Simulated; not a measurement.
In plane-wave PAW PBE, NbSnS in the tetragonal phase (P4/nmm; Nb on 2c, Sn on 2a, S on 2c) relaxes to a = 3.880 Å, c = 7.753 Å. Against the elements it lies at -15 kJ/mol of atoms, with no fitted shifts.

Electronic character: metallic (no gap). The magnetic state found is non-magnetic (starting moments vanished).

The start of the workflow was typed in or built on a structure type; neither database checked (COD, Materials Project) lists it. Whether it is the stable phase at ambient conditions was not checked. The PBE relaxation kept the symmetry of its start; whether a distortion lowers the energy is not shown. The workflow began spin-polarised and lost its moments. The references are the lowest solids computed at this level, not always the standard phases. Scalar-relativistic: spin–orbit coupling is off unless named, which matters more the heavier the elements.

Potentials: the later of the program's two PAW sets.
